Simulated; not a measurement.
**ZrBr3 and its competing phases**

These are results of DFT PBE, scalar-relativistic, plane waves, PAW, not measurements. All cells share a 420 eV cutoff and Γ-centred k meshes spaced at most about 0.3 Å⁻¹ (about 0.25 or finer for metals, 2π included). Spin is collinear in cells that carry moments; the others ran without spin or lost their moments.

The zero of energy is the elements' standard structures at the same level; no fitted shifts are applied. The references include crystalline Br.

Temperature and zero-point effects are left out. Weakly bound directions are ill-defined at this level, which has no dispersion term (P6_3/mcm), and this can change margins and order among such cells. The reference form of Br is held partly by dispersion forces, which this level lacks. The magnetic state reached may not be the lowest.

The competitors are the elements and 3 reference phases of this chemical system (from databases or known types: ZrBr, ZrBr3, ZrBr4), relaxed at the same level; other known phases may be missing.

The candidate was reached from: random cell.

```cif
data_structure
_symmetry_space_group_name_H-M 'Pm-3m'
_symmetry_Int_Tables_number 221
_cell_length_a 5.3327
_cell_length_b 5.3327
_cell_length_c 5.3327
_cell_angle_alpha 90.000
_cell_angle_beta 90.000
_cell_angle_gamma 90.000
_cell_volume 151.65
loop_
_atom_site_label
_atom_site_type_symbol
_atom_site_symmetry_multiplicity
_atom_site_Wyckoff_symbol
_atom_site_fract_x
_atom_site_fract_y
_atom_site_fract_z
_atom_site_occupancy
Zr1 Zr 1 b 0.50000 0.50000 0.50000 1
Br1 Br 3 c 0.00000 0.50000 0.50000 1
```

Question: Where does it stand against these competitors?

Answer: Not the lowest form: another structure of the same formula lies lower. Its formation energy is -1.195 eV/atom. The lowest competing phase at this composition is this:

```csv
phase,space group,source,share of atoms,ΔE_f (eV/atom)
ZrBr3,P6_3/mcm (No. 193),Materials Project,1.0000,-1.416
```

The candidate lies 0.22 eV/atom above this phase. The candidate matches no cell in the subsets of the Crystallography Open Database and the Materials Project at hand. The margin is far too high for a likely synthesis. It has the ReO3 type.
